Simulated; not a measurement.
FeS2 (pyrite type, space group Pa-3)

```yaml
crystal:
  lattice:
    - [5.40284, 0.00000, 0.00000]
    - [0.00000, 5.40284, 0.00000]
    - [0.00000, 0.00000, 5.40284]
  atoms:
    - { symbol: Fe, position: [0.00000, 0.00000, 0.00000] }
    - { symbol: Fe, position: [0.50000, 0.50000, 0.00000] }
    - { symbol: Fe, position: [0.00000, 0.50000, 0.50000] }
    - { symbol: Fe, position: [0.50000, 0.00000, 0.50000] }
    - { symbol: S, position: [0.38500, 0.38500, 0.38500] }
    - { symbol: S, position: [0.88500, 0.11500, 0.61500] }
    - { symbol: S, position: [0.61500, 0.88500, 0.11500] }
    - { symbol: S, position: [0.11500, 0.61500, 0.88500] }
    - { symbol: S, position: [0.61500, 0.61500, 0.61500] }
    - { symbol: S, position: [0.11500, 0.88500, 0.38500] }
    - { symbol: S, position: [0.38500, 0.11500, 0.88500] }
    - { symbol: S, position: [0.88500, 0.38500, 0.11500] }
```

The slice is a {110} plane (indices of the conventional cell) through the point (0.500, 0.000, 0.500) (fractional), spanned by u = [100] and v = [011] in vectors of this cell: u (5.40 Å) and v (7.64 Å, at 90° to u). It covers one period; positions are fractions (u, v).

All values below come from r2SCAN (plane waves to 500 eV, PAW, scalar-relativistic). k mesh 5×5×5. Near the nuclei the fields are pseudised (PAW); where an atom keeps semicore shells as valence, they peak there. FeS2 is run without spin polarisation. FeS2 was relaxed with its symmetry unable to fall.

Question: Predict the map of the electron localisation function (ELF) on the slice.

Answer: 
```
|x*=.:-=+%%##@@..*|
|=:... .=#+xx@@+.-|
|..::.  +#=xx#@#:.|
|:=+=:  =%%=-*%+:.|
|=**+:  -#%%##+: .|
|+##+-   -*#*=.  :|
|+##+:    ...    :|
|-+*=.          .:|
|..::.............|
|-:..-=+=++=++=.:=|
|x*-.+########+.-*|
|xx-.*%#%%%%#%*.-x|
|x*-.+########+.-*|
|-=:.=++=++=+=-..:|
|..............::.|
|-:.          .=*+|
|+:    ...    :+##|
|+:  .=*#*-   -+##|
|=. :+##%%#-  :+**|
|:.:+%*-=%%=  :=+=|
|..:#@#xx=#+  .::.|
|=-.+@@xx+#=. ...:|
|x*..@@##%%+=-:.=*|
|xx-.*%#%%%%#%*.-x|
```
Scale: ten equal steps from 0.04 (start of ' ') to 0.92 (end of '@'), in the order ' .:-=+*#%@'. Values: electron localisation function (ELF). The map has 17 points along u (one character each, u = 0 at the left) and 24 along v (v = 0 in the bottom row). Points within 0.4 Å of a nucleus are blanked (x), as the pseudised field means little there.
